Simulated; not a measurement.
Input:

Input:
```yaml
crystal:
  lattice:
    - [1.4108156955, 0.8145348216, 5.9420401459]
    - [-1.4108156955, 0.8145348216, 5.9420401459]
    - [0.0, -1.6290696431, 5.9420401459]
  atoms:
    - { symbol: Pt, position: [0.0, 0.0, 0.0] }
    - { symbol: Co, position: [0.5, 0.5, 0.5] }
    - { symbol: O, position: [0.1122877068, 0.1122877068, 0.1122877068] }
    - { symbol: O, position: [0.8877122932, 0.8877122932, 0.8877122932] }
kpoints:
  mp_grid: { grid: [17, 17, 17] }
hamiltonian:
  xc: r2scan
  pseudopotentials: { kind: paw }
scf:
  occupations: { method: gaussian, width: 0.05 }
relax:
  f_tol: 0.002
  max_steps: 60
  cell: { stress_tol: 0.03 }
output: { eigenvalues: true }
```

Output (shortened):

```
basis.fft_grid_basis auto: the FFT boxes are laid along the combinations [[1, 0, -1], [0, 1, -1], [0, 0, 1]] of the cell's own vectors, 2.822, 2.822 and 6.161 …
Pseudopotential: Pt, paw, valence charge 18
Pseudopotential: Co, paw, valence charge 17
Pseudopotential: O, paw, valence charge 6
Functional definition: r2SCAN
Crystal: 4 atoms, lattice volume = 40.970 Å³
Basis set: ecut = 500 eV, 1041 PW (Γ), FFT grids on a1−a3, a2−a3, a3, exchange–correlation on 96×96×180 points (64 copies of the dense FFT grid, shifted against one another)
Bands: 29, of which v1, the nominal top of the filled ones, is band 24 counted from 1 (23 counted from 0)
Symmetry: 12 space group operations
Space group: R-3m (ITA 166), of the structure as read, at distance tolerance 3.4e-5 Å
k-points: 489 of 4913
SCF iter   1: F=—  HF=-18804.471226 eV  |F-HF|=—  |Δ(HF+E_count)|=         —  Δρ=2.40e-2  dr2=2.11e-1  dr2_τ=3.00e-1  ethr=1.77e-3  ⟨swp⟩=6.3  Hψ=57199  notcnv=0
preconditioner: auto → none
SCF iter   2: F=—  HF=-18804.852164 eV  |F-HF|=—  |Δ(HF+E_count)|=   3.81e-1  Δρ=9.23e-2  dr2=3.87e0  dr2_τ=7.97e-2  ethr=4.48e-4  ⟨swp⟩=3.1  Hψ=29905  notcnv=0  defer=644  recentre
SCF iter   3: F=—  HF=-18804.612406 eV  |F-HF|=—  |Δ(HF+E_count)|=   2.40e-1  Δρ=1.69e-2  dr2=1.08e-1  dr2_τ=2.83e-3  ethr=4.48e-4  ⟨swp⟩=3.4  Hψ=28313  notcnv=0  defer=577
SCF iter   4: F=—  HF=-18804.605035 eV  |F-HF|=—  |Δ(HF+E_count)|=   7.37e-3  Δρ=8.79e-3  dr2=1.50e-2  dr2_τ=1.43e-3  ethr=2.29e-4  ⟨swp⟩=2.0  Hψ=19629  notcnv=0  defer=569
SCF iter   5: F=—  HF=-18804.613000 eV  |F-HF|=—  |Δ(HF+E_count)|=   7.97e-3  Δρ=6.09e-3  dr2=2.94e-2  dr2_τ=1.34e-3  ethr=3.20e-5  ⟨swp⟩=2.1  Hψ=21546  notcnv=0  defer=566
SCF iter   6: F=—  HF=-18804.610387 eV  |F-HF|=—  |Δ(HF+E_count)|=   2.61e-3  Δρ=4.48e-3  dr2=1.31e-2  dr2_τ=1.95e-4  ethr=3.20e-5  ⟨swp⟩=1.5  Hψ=18400  notcnv=0  defer=624
SCF iter   7: F=—  HF=-18804.608809 eV  |F-HF|=—  |Δ(HF+E_count)|=   1.58e-3  Δρ=1.30e-3  dr2=1.06e-3  dr2_τ=1.71e-5  ethr=2.80e-5  ⟨swp⟩=1.0  Hψ=13554  notcnv=0  defer=624
SCF iter   8: F=—  HF=-18804.608698 eV  |F-HF|=—  |Δ(HF+E_count)|=   1.11e-4  Δρ=9.05e-4  dr2=4.73e-4  dr2_τ=1.22e-5  ethr=2.25e-6  ⟨swp⟩=2.1  Hψ=18895  notcnv=0  defer=624
SCF iter  12: F=-18804.608633 eV  HF=-18804.608633 eV  |F-HF|=3.31e-9  |Δ(HF+E_count)|=   1.52e-8  Δρ=3.40e-6  dr2=4.95e-9  dr2_τ=2.39e-10  ethr=2.13e-10  ⟨swp⟩=8.8  Hψ=53196  notcnv=0
SCF 1 converged in 12 iterations: F = -18804.608633 eV  dr2 = 4.95e-9
relax step   1: F+E_penalty+E_count = -18804.60863322 eV  Δ(F+E_penalty+E_count) = +0.000e0 eV  max|allowed force component| = 1.331e-2 eV/Å  Δτ_max = 0.0000 Å  P = -0.506 GPa  Ω = 40.970 Å³  (12 SCF iters, dr2 threshold 1.00e-7 eV, accepted)
Crystal: 4 atoms, lattice volume = 40.928 Å³
iter 1 solved again at ethr=4.75e-8 eV; its pass at ethr=3.10e-3 eV (dr2=2.23e-5 eV) is discarded
SCF iter   1: F=—  HF=-18804.608736 eV  |F-HF|=—  |Δ(HF+E_count)|=         —  Δρ=2.81e-4  dr2=2.16e-5  dr2_τ=1.52e-4  ethr=4.75e-8  ⟨swp⟩=2.8  Hψ=66882  notcnv=0
preconditioner: auto → none
SCF iter   2: F=—  HF=-18804.608838 eV  |F-HF|=—  |Δ(HF+E_count)|=   1.02e-4  Δρ=5.30e-4  dr2=1.11e-4  dr2_τ=3.12e-6  ethr=4.59e-8  ⟨swp⟩=2.0  Hψ=25195  notcnv=0  recentre
SCF iter   3: F=—  HF=-18804.608826 eV  |F-HF|=—  |Δ(HF+E_count)|=   1.22e-5  Δρ=1.64e-4  dr2=7.48e-6  dr2_τ=3.13e-7  ethr=4.59e-8  ⟨swp⟩=2.2  Hψ=21041  notcnv=0
SCF iter   4: F=-18804.608826 eV  HF=-18804.608826 eV  |F-HF|=1.46e-7  |Δ(HF+E_count)|=   3.65e-7  Δρ=4.51e-5  dr2=3.82e-7  dr2_τ=1.25e-7  ethr=8.51e-10  ⟨swp⟩=3.9  Hψ=61111  notcnv=0
SCF 2 converged in 4 iterations: F = -18804.608826 eV  dr2 = 3.82e-7
relax step   2: F+E_penalty+E_count = -18804.60882612 eV  Δ(F+E_penalty+E_count) = -1.929e-4 eV  max|allowed force component| = 1.477e-2 eV/Å  Δτ_max = 0.0003 Å  P = -0.168 GPa  Ω = 40.928 Å³  energy of the carried Pulay correction = +4.028e-5 eV  (4 SCF …
Crystal: 4 atoms, lattice volume = 40.906 Å³
Basis set: ecut = 500 eV, 1029 PW (Γ), FFT grids on a1−a3, a2−a3, a3, exchange–correlation on 96×96×180 points (64 copies of the dense FFT grid, shifted against one another)
iter 1 solved again at ethr=4.86e-9 eV; its pass at ethr=3.10e-3 eV (dr2=2.29e-6 eV) is discarded
SCF iter   1: F=—  HF=-18804.608848 eV  |F-HF|=—  |Δ(HF+E_count)|=         —  Δρ=1.29e-4  dr2=2.18e-6  dr2_τ=4.26e-5  ethr=4.86e-9  ⟨swp⟩=2.1  Hψ=63686  notcnv=0
preconditioner: auto → none
SCF iter   2: F=—  HF=-18804.608869 eV  |F-HF|=—  |Δ(HF+E_count)|=   2.03e-5  Δρ=7.54e-5  dr2=1.09e-6  dr2_τ=1.33e-7  ethr=4.63e-9  ⟨swp⟩=2.0  Hψ=25184  notcnv=0
SCF iter   3: F=—  HF=-18804.608869 eV  |F-HF|=—  |Δ(HF+E_count)|=   3.50e-7  Δρ=5.00e-5  dr2=1.26e-6  dr2_τ=8.73e-8  ethr=2.31e-9  ⟨swp⟩=2.0  Hψ=21639  notcnv=0
SCF iter   4: F=—  HF=-18804.608869 eV  |F-HF|=—  |Δ(HF+E_count)|=   9.73e-8  Δρ=6.95e-5  dr2=1.89e-6  dr2_τ=7.50e-8  ethr=2.31e-9  ⟨swp⟩=2.1  Hψ=19112  notcnv=0
SCF iter   5: F=—  HF=-18804.608869 eV  |F-HF|=—  |Δ(HF+E_count)|=   1.87e-7  Δρ=2.07e-5  dr2=1.85e-7  dr2_τ=1.21e-8  ethr=2.31e-9  ⟨swp⟩=1.6  Hψ=14509  notcnv=0
SCF iter   6: F=-18804.608869 eV  HF=-18804.608869 eV  |F-HF|=1.34e-8  |Δ(HF+E_count)|=   1.55e-8  Δρ=8.58e-6  dr2=2.10e-8  dr2_τ=1.21e-9  ethr=2.58e-10  ⟨swp⟩=4.0  Hψ=45147  notcnv=0
SCF 3 converged in 6 iterations: F = -18804.608869 eV  dr2 = 2.10e-8
relax step   3: F+E_penalty+E_count = -18804.60886888 eV  Δ(F+E_penalty+E_count) = -4.276e-5 eV  max|allowed force component| = 3.489e-3 eV/Å  Δτ_max = 0.0004 Å  P = -0.006 GPa  Ω = 40.906 Å³  energy of the carried Pulay correction = +6.162e-5 eV  (6 SCF …
Crystal: 4 atoms, lattice volume = 40.906 Å³
iter 1 solved again at ethr=6.68e-10 eV; its pass at ethr=3.10e-3 eV (dr2=3.14e-7 eV) is discarded
SCF iter   1: F=—  HF=-18804.608870 eV  |F-HF|=—  |Δ(HF+E_count)|=         —  Δρ=3.08e-5  dr2=3.09e-7  dr2_τ=1.15e-6  ethr=6.68e-10  ⟨swp⟩=2.4  Hψ=59914  notcnv=0
preconditioner: auto → none
SCF iter   2: F=—  HF=-18804.608870 eV  |F-HF|=—  |Δ(HF+E_count)|=   3.68e-7  Δρ=6.88e-5  dr2=2.09e-6  dr2_τ=5.12e-8  ethr=6.58e-10  ⟨swp⟩=2.0  Hψ=23660  notcnv=0  recentre
SCF iter   3: F=—  HF=-18804.608870 eV  |F-HF|=—  |Δ(HF+E_count)|=   2.47e-7  Δρ=1.46e-5  dr2=2.94e-8  dr2_τ=3.84e-9  ethr=6.58e-10  ⟨swp⟩=2.1  Hψ=20353  notcnv=0
SCF iter   4: F=—  HF=-18804.608870 eV  |F-HF|=—  |Δ(HF+E_count)|=   7.14e-9  Δρ=7.39e-6  dr2=9.17e-9  dr2_τ=1.98e-9  ethr=6.26e-11  ⟨swp⟩=2.2  Hψ=21041  notcnv=0
SCF iter   5: F=-18804.608870 eV  HF=-18804.608870 eV  |F-HF|=2.62e-10  |Δ(HF+E_count)|=   1.67e-9  Δρ=1.76e-6  dr2=3.18e-10  dr2_τ=8.02e-11  ethr=1.62e-12  ⟨swp⟩=3.5  Hψ=59966  notcnv=0
SCF 4 converged in 5 iterations: F = -18804.608870 eV  dr2 = 3.18e-10
relax step   4: F+E_penalty+E_count = -18804.60886969 eV  Δ(F+E_penalty+E_count) = -8.100e-7 eV  max|allowed force component| = 3.916e-4 eV/Å  Δτ_max = 0.0001 Å  P = +0.000 GPa  Ω = 40.906 Å³  energy of the carried Pulay correction = +6.198e-5 eV  (5 SCF …
Crystal: 4 atoms, lattice volume = 40.906 Å³
iter 1 solved again at ethr=3.87e-8 eV; its pass at ethr=3.10e-3 eV (dr2=1.82e-5 eV) is discarded
SCF iter   1: F=—  HF=-18804.608805 eV  |F-HF|=—  |Δ(HF+E_count)|=         —  Δρ=7.03e-6  dr2=2.71e-9  dr2_τ=1.40e-8  ethr=3.87e-8  ⟨swp⟩=4.1  Hψ=96458  notcnv=0
preconditioner: auto → none
SCF iter   2: F=—  HF=-18804.608806 eV  |F-HF|=—  |Δ(HF+E_count)|=   1.39e-6  Δρ=5.56e-6  dr2=6.04e-9  dr2_τ=8.48e-10  ethr=5.77e-12  ⟨swp⟩=3.0  Hψ=32064  notcnv=0
SCF iter   3: F=—  HF=-18804.608806 eV  |F-HF|=—  |Δ(HF+E_count)|=   6.03e-9  Δρ=1.17e-5  dr2=4.70e-8  dr2_τ=1.22e-9  ethr=5.77e-12  ⟨swp⟩=2.5  Hψ=25392  notcnv=0  recentre
SCF iter   4: F=—  HF=-18804.608806 eV  |F-HF|=—  |Δ(HF+E_count)|=   5.43e-9  Δρ=1.67e-6  dr2=1.38e-9  dr2_τ=1.45e-10  ethr=5.77e-12  ⟨swp⟩=2.0  Hψ=25147  notcnv=0
SCF iter   5: F=—  HF=-18804.608806 eV  |F-HF|=—  |Δ(HF+E_count)|=  1.53e-10  Δρ=5.36e-7  dr2=2.67e-11  dr2_τ=2.56e-11  ethr=2.93e-12  ⟨swp⟩=1.4  Hψ=14379  notcnv=0
SCF iter   6: F=-18804.608806 eV  HF=-18804.608806 eV  |F-HF|=1.09e-11  |Δ(HF+E_count)|=  3.27e-11  Δρ=1.88e-7  dr2=8.85e-12  dr2_τ=3.27e-12  ethr=1.00e-12  ⟨swp⟩=6.0  Hψ=63957  notcnv=0
SCF 5 converged in 6 iterations: F = -18804.608806 eV  dr2 = 8.85e-12
relax step   5: F+E_penalty+E_count = -18804.60880596 eV  Δ(F+E_penalty+E_count) = +6.372e-5 eV  max|allowed force component| = 4.175e-4 eV/Å  Δτ_max = 0.0000 Å  P = +0.000 GPa  Ω = 40.906 Å³  stress off target by 1.18e-2 GPa  SCF on the basis re-selected at …
basis re-selected at this cell: Δ(F+E_penalty+E_count) = +6.372e-5 eV, ΔP =  0.000 GPa vs the last step
the relaxation is at rest under the 12 symmetry operations that the run kept from its start: a minimum is not shown …
SCF converged after 6 iterations
Free energy (F): -18804.608806 eV
Harris-Foulkes:  -18804.608806 eV  (|F-HF|=1.09e-11)
Internal energy: -18804.608340 eV  (E = F + TS)
E sigma→0 (E₀):  -18804.608573 eV
Entropy (-TS):   -0.000466 eV (-0.116 meV/atom)
Fermi energy:    16.568846 eV
--- Per-component energies (eV) ---
  E_band       = -525.764156
  E_kinetic    = 1441.016809
  E_local      = -5684.855867  (includes V_loc(G=0)·N_el)
  E_nonlocal   = 754.586433
  E_hartree    = 2281.057054
  E_xc         = -553.058878
  E_vxc        = -775.075471  (∫ρ·V_xc dr)
  E_paw        = -11320.938482  (= ΣΔE_a)
  E_vpaw       = -872.134308  (= ΣTr[D̂ρ^β])
  E_aug_tail   = 0.002388  (compensation charges beyond the density's cutoff)
  E_vtau       = 48.581895  (kinetic-family band-sum trace: ∫τ·v_τ [+ j·A + Jᵃ·Aᵃ] dr)
  E_ewald      = -5721.827215
  E_core_change = -0.590582  (= ΣΔE_core)
  E_smearing   = -0.000466  (= −TS)
  E_closure    =  0.000000  (closes the sum)
  Σ components = -18804.608806   (vs F -18804.608806, Δ=0.00e0)
  [band-id]    e_kinetic+e_local+e_nonlocal+2·e_hartree+e_vxc+e_vpaw+e_augmentation_tail+e_vtau = -525.764014   (vs E_band -525.764156, Δ=1.42e-4)
--- Forces (eV/Å), atoms counted from 1 ---
  atom   1  Pt     0.00000000     0.00000000     0.00000000
  atom   2  Co     0.00000000     0.00000000     0.00000000
  atom   3  O      0.00000000     0.00000000     0.00041755
  atom   4  O      0.00000000     0.00000000    -0.00041755
  max |Σ_I F_I| component: 0.0 eV/Å
--- Stress (GPa, compression-positive) ---
       -0.005594       0.000000       0.000000
        0.000000      -0.005594       0.000000
        0.000000       0.000000       0.011766
  P = ⅓ Tr σ = 0.0002 GPa (0.002 kbar)
--- Band table (eV; the first three rows and the last of 489) ---
  k-point 0: bands = ["-84.3049", "-82.9432", "-44.8048", "-44.8048", "-44.7597", "-38.2893", "-37.5711", "-37.5711", "-6.4149", "-4.4783", "6.4542", "9.1828", "9.6249", "9.6249", "11.6755", "12.8896", "12.8896", "13.1379", "13.1379", "13.9942", "13.9942", …
  k-point 1: bands = ["-84.3043", "-82.9430", "-44.8074", "-44.8054", "-44.7592", "-38.2880", "-37.5819", "-37.5737", "-6.3739", "-4.4752", "6.5085", "9.2883", "9.4952", "9.6463", "11.7872", "12.6275", "12.7406", "13.0967", "13.2423", "14.0383", "14.0573", …
  k-point 2: bands = ["-84.3024", "-82.9423", "-44.8149", "-44.8071", "-44.7580", "-38.2843", "-37.6129", "-37.5814", "-6.2542", "-4.4670", "6.6636", "9.1951", "9.5842", "9.7078", "11.9600", "12.1089", "12.4320", "12.9645", "13.5092", "13.9940", "14.1476", …
  k-point 488: bands = ["-84.3043", "-82.9430", "-44.8074", "-44.8054", "-44.7592", "-38.2880", "-37.5819", "-37.5738", "-6.1349", "-4.8416", "8.0977", "8.8079", "9.5520", "9.7972", "10.0523", "11.9589", "12.1103", "13.0882", "13.2382", "14.0868", "14.1047", …
--- Relaxed structure (4 steps of the walk, 4 accepted, 1 SCFs on fresh bases) ---
  F+E_penalty+E_count = -18804.60880596 eV   max|allowed force component| = 4.175e-4 eV/Å   (the final SCF, on the basis selected at the relaxed cell)
  cell:  # Å, volume = 40.9060 Å³
    - [1.4106385043089047, 0.8144325202086409, 5.934241897768898]
    - [-1.4106385043089047, 0.8144325202086409, 5.934241897768898]
    - [0.0, -1.6288650403673477, 5.934241897775752]
  atoms:
    - { symbol: Pt, position: [0.0, 0.0, 0.0] }
    - { symbol: Co, position: [0.5000000000000001, 0.5000000000000001, 0.5000000000000001] }
    - { symbol: O, position: [0.11233363838196407, 0.11233363838196407, 0.11233363838196407] }
    - { symbol: O, position: [0.8876663616180361, 0.8876663616180361, 0.887666361618036] }
```

Cost: about 6 core-minutes (a rough figure) on shared cores.

Symmetry was held in the r²SCAN relaxation. The run is not spin-polarised. No Hubbard U is applied. Scalar-relativistic: spin–orbit coupling is off unless named, which matters more the heavier the elements.

Potentials: the later of the program's two PAW sets.

The program is a plane-wave DFT code.
